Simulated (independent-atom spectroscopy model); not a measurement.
# X-ray reflectivity of InSb / InP / Si

Calculated: specular X-ray reflectivity by Parratt recursion with Névot-Croce roughness and Henke factors; no beam divergence or background; θ is the grazing angle of incidence, not 2θ. Photon energy 17479.3 eV; layers from the top.

| layer | density (g/cm³) | thickness (nm) | roughness of its top (nm) |
| --- | --- | --- | --- |
| InSb | 5.66 | 30.1 | 0.6 |
| InP | 4.17 | 7.3 | 0.51 |
| Si | 2.33 | substrate | 0.25 |

```tsv
θ (°)	log₁₀ R
0.06	-0.01
0.07	-0.01
0.08	-0.02
0.09	-0.02
0.1	-0.02
0.11	-0.03
0.12	-0.04
0.13	-0.05
0.14	-0.09
0.15	-0.37
0.16	-0.94
0.17	-0.92
0.18	-1.19
0.19	-1.37
0.2	-1.55
0.21	-1.77
0.22	-1.71
0.23	-1.65
0.24	-1.83
0.25	-2.32
0.26	-2.47
0.27	-2.07
0.28	-1.97
0.29	-2.17
0.3	-2.73
0.31	-3.06
0.32	-2.51
0.33	-2.34
0.34	-2.47
0.35	-2.88
0.36	-3.37
0.37	-3.04
0.38	-2.81
0.39	-2.85
0.4	-3.09
0.41	-3.35
0.42	-3.31
0.43	-3.24
0.44	-3.33
0.45	-3.52
0.46	-3.52
0.47	-3.37
0.48	-3.35
0.49	-3.55
0.5	-4.04
0.51	-4.06
0.52	-3.61
0.53	-3.44
0.54	-3.53
0.55	-3.94
```

The reflectivity stays below one half from 0.15° on. Away from its ends the grid shows 8 minima deeper than 0.02 in log₁₀ R, and log₁₀ R is -3.9 at 0.55°.
